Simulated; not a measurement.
**H, first-principles data**

H:
```
H
1.0
    3.88308     0.00000     0.00000
   -1.94154     3.36284     0.00000
    0.00000     0.00000     5.10464
H
4
Direct
  0.33333   0.66667   0.17646
  0.66667   0.33333   0.82354
  0.66667   0.33333   0.67646
  0.33333   0.66667   0.32354
```

Space group P6_3/mmc (No. 194); conventional cell a = 3.883 Å, b = 3.883 Å, c = 5.105 Å, α = 90.00°, β = 90.00°, γ = 120.00°.

Method: plane-wave PAW PBE. Structure relaxed to zero pressure with the same functional. Other levels are named where they apply.

### Cell and energy

- Volume per atom: 16.66 Å³
- Density: 0.10 g/cm³

### Electronic structure

- Band gap = 9.32 eV (direct)
- Valence-band maximum = at Γ
- Conduction-band minimum = at Γ

Symmetry was held in the PBE relaxation. The substance is a gas or liquid at ambient conditions; this is its low-temperature solid. A crystal of weakly bound units computed without a dispersion correction: the cell and the soft elastic constants depend strongly on that.

Potentials: the later of the program's two PAW sets.
